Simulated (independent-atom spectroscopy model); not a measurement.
MgAl₂Si₂: ion backscattering

Material: MgAl₂Si₂, density 2.315 g/cm³ (from a DFT-relaxed cell). Simulated ion backscattering from a thin film (Rutherford cross sections with L'Ecuyer screening, mean atomic weights, no energy loss or resonances); ideal resolution, and atoms about as light as the ion give no peak.

Input settings:

```yaml
task: "rbs"
elements: ["Mg", "Al", "Si"]
counts: [1, 2, 2]
density: 2.315   # g/cm^3
ion: "He"
ion_energy: 2.3   # MeV
scattering_angle: 165   # deg
```

Conditions: 2.3 MeV ⁴He ions, scattering angle 165°.

```tsv
energy (keV)	assignment	relative intensity	kinematic factor	cross section (b/sr)
1196	Mg	36.3	0.5202	0.138
1278	Al	85.9	0.5556	0.164
1308	Si	100.0	0.5688	0.191
```
